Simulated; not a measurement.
Mg2Ge (anti-fluorite)

```xyz
3
Lattice="0.0000 3.2106 3.2106 3.2106 0.0000 3.2106 3.2106 3.2106 0.0000" Properties=species:S:1:pos:R:3 pbc="T T T"
Ge     0.0000     0.0000     0.0000
Mg     1.6053     1.6053     1.6053
Mg     4.8159     4.8159     4.8159
```

In this cell atom 2 (Mg, nearest neighbour Ge at 2.780 Å; its periodic images, 4.5 Å or more away, move with it) is moved by s along Cartesian [111], unit vector (0.577, 0.577, 0.577); all other atoms and the cell stay fixed.

Level of theory: PBE (plane waves to 420 eV, PAW, scalar-relativistic). k mesh 7×7×7 (Γ-centred), Fermi-Dirac smearing 0.05 eV. As the smearing reaches across the gap at some points, energies and forces of such displacements shift with the k mesh and the smearing. F∥ is the force on the atom along that direction. Mg2Ge was relaxed with its symmetry unable to fall. The PAW data are the program's earlier set.

```
s (Å)   F∥ (eV/Å)
------  ---------
-0.560        ___
-0.448      2.997
-0.336      1.931
-0.224      1.122
-0.112        ___
0.000       0.000
0.112      -0.386
0.224      -0.683
0.336      -0.901
0.448      -1.050
0.560         ___
```

Q: Fill in the missing entries.

A: 
- -0.560, F∥ (eV/Å): 4.426
- -0.112, F∥ (eV/Å): 0.493
- 0.560, F∥ (eV/Å): -1.140

(For displaced atoms, the force is minus the slope of the energy, and its curvature is a force constant, which sets phonon frequencies.)
